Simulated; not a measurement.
Input:

SrHfO3 (cubic perovskite)

```xyz
10
Lattice="8.1365 0.0000 0.0000 4.0682 4.0682 0.0000 0.0000 0.0000 4.0682" Properties=species:S:1:pos:R:3 pbc="T T T"
Sr    10.1706     2.0341     2.0341
Sr     6.1024     2.0341     2.0341
Hf     0.0000     0.0000     0.0000
Hf     4.0682     0.0000     0.0000
O      8.1365     2.0341     0.0000
O      4.0682     2.0341     0.0000
O      2.0341     0.0000     0.0000
O      6.1024     0.0000     0.0000
O      0.0000     0.0000     2.0341
O      4.0682     0.0000     2.0341
```

The atoms are displaced by Q × the pattern below (from a DFPT mode at M = (0.5, 0.5, 0.0), largest move 1; Q in Å), at fixed cell. (q is in reciprocal vectors of the primitive cell; the cell shown is doubled to hold the pattern.)

```json
[
 {"atom": "O5", "x": "0.000", "y": "-1.000", "z": "0.000"},
 {"atom": "O6", "x": "0.000", "y": "1.000", "z": "0.000"},
 {"atom": "O7", "x": "1.000", "y": "0.000", "z": "0.000"},
 {"atom": "O8", "x": "-1.000", "y": "0.000", "z": "0.000"}
]
```

Atoms not listed stay in place.

Computed with LDA (plane waves to 420 eV, PAW, scalar-relativistic). k mesh 8×8×8 (Γ-centred), Fermi-Dirac smearing 0.05 eV. E stands for the smeared free energy. Spin-orbit coupling is left out, though Hf is heavy. SrHfO3 is run without spin polarisation. SrHfO3 was relaxed with its symmetry unable to fall. The zero of ΔE is the undisplaced structure.

The scan covers Q from -0.180 to 0.180 Å in 13 points.

Q: Which space group does the distorted structure have?

A: P4/mbm (No. 127), lowered from Pm-3m.

Q: Is this a single well or a double well?

A: A single well with its minimum at or next to zero displacement.

Q: What is the energy change at Q = 0.180 Å?

A: 1945 meV/cell.

Q: What harmonic wavenumber does the curvature at Q = 0 give?

A: 680 cm⁻¹.

(A displaced cell: forces are minus the slopes of the energy, force constants its curvatures, and phonons follow from these.)
